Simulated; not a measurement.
This cell of hypothetical Be (diamond) is off equilibrium:

```xyz
4
Lattice="0.0000 4.8974 4.8974 2.4487 2.4487 4.8974 2.4487 2.4487 0.0000" Properties=species:S:1:pos:R:3 pbc="T T T"
Be     4.2860     3.9178     3.6730
Be     3.0601     5.8770     6.1217
Be     2.6935     7.9590     7.3461
Be     2.2039     4.2845     4.8974
```

Calculation: PBE (plane waves to 420 eV, PAW, scalar-relativistic). k mesh 16×16×16 (Γ-centred), Fermi-Dirac smearing 0.05 eV. Compression counts positive. With partly filled bands, energies and forces of such displacements shift with the k mesh and the smearing. Be was placed on the diamond prototype; in this space group it isn't among the measured cells at hand, so it is a hypothetical phase, unless it forms under other conditions; the measured ambient cells at hand have space group No. 194. Be was relaxed with its symmetry unable to fall.

Predict the force on every atom, in eV/Å.


```csv
atom,Fx,Fy,Fz
Be1,0.638,-0.007,0.713
Be2,-0.638,0.007,0.713
Be3,-0.007,0.638,-0.713
Be4,0.007,-0.638,-0.713
```

Give the stress tensor in GPa and the pressure.


```
  -15.2      4.2      0.0
    4.2    -15.2      0.0
    0.0      0.0    -14.6
```
The pressure, a third of the trace, is -15.0 GPa.

(A displaced cell: forces are minus the slopes of the energy, force constants its curvatures, and phonons follow from these.)
